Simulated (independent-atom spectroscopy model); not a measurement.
X-ray reflectivity of AlAs / SiC / GaN

Calculated: specular X-ray reflectivity by Parratt recursion with Névot-Croce roughness and Henke factors; no beam divergence or background; θ is the grazing angle of incidence, not 2θ. Photon energy 8047.8 eV; layers from the top.

| layer | density (g/cm³) | thickness (nm) | roughness of its top (nm) |
| --- | --- | --- | --- |
| AlAs | 3.63 | 5.35 | 0.7 |
| SiC | 2.79 | 44.8 | 0.33 |
| GaN | 6.15 | substrate | 0.49 |

(θ (°), log₁₀ R): (0.070, -0.01), (0.090, -0.01), (0.110, -0.01), (0.130, -0.01), (0.150, -0.02), (0.170, -0.02), (0.190, -0.03), (0.210, -0.03), (0.230, -0.05), (0.250, -0.25), (0.270, -0.14), (0.290, -0.50), (0.310, -0.14), (0.330, -0.44), (0.350, -0.59), (0.370, -0.89), (0.390, -2.50), (0.410, -1.40), (0.430, -1.24), (0.450, -1.78), (0.470, -2.93), (0.490, -1.72), (0.510, -1.69), (0.530, -2.34), (0.550, -3.01), (0.570, -2.07), (0.590, -2.06), (0.610, -2.67), (0.630, -3.48), (0.650, -2.43), (0.670, -2.37), (0.690, -2.90), (0.710, -4.23), (0.730, -2.80), (0.750, -2.66), (0.770, -3.09), (0.790, -5.15), (0.810, -3.15), (0.830, -2.93), (0.850, -3.26)

The reflectivity stays below one half from 0.33° on. Away from its ends the grid shows 8 minima deeper than 0.02 in log₁₀ R, and log₁₀ R is -3.3 at 0.85°.
